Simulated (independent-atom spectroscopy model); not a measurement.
**GaAgSeS: X-ray fluorescence**

Material: GaAgSeS, density 5.019 g/cm³ (from a DFT-relaxed cell). Calculated with the Sherman equation for a thick sample under monochromatic light: primary fluorescence only, ideal detector. Only a fixed set of main lines is modelled (Kα, Kβ; from Sc Lℓ, Lη, Lα, Lβ1-4,6,15, Lγ1-3; from Gd Mα and Mβ, which are rough), and Siegbahn partners within 80 eV are merged at their weighted mean. Lines under 1 keV or 0.3 % are left out.

Conditions: 40 keV photons, incidence 45°, take-off 45° from the surface.

```tsv
energy (keV)	assignment	relative intensity	depth (μm)
9.243	Ga Kα1,2	7.4	15
10.263	Ga Kβ1,3	1.3	19
11.208	Se Kα1,2	11.8	14
12.494	Se Kβ1,3	2.3	18
21.990	Ag Kα2	52.2	42
22.163	Ag Kα1	100.0	43
24.932	Ag Kβ1,3	33.7	53
25.456	Ag Kβ2	5.9	55
```

The depth is the 1/e sampling depth of each line in this geometry.

No peak is listed for S: its lines are not excited, lie outside the range or fall under the cut.
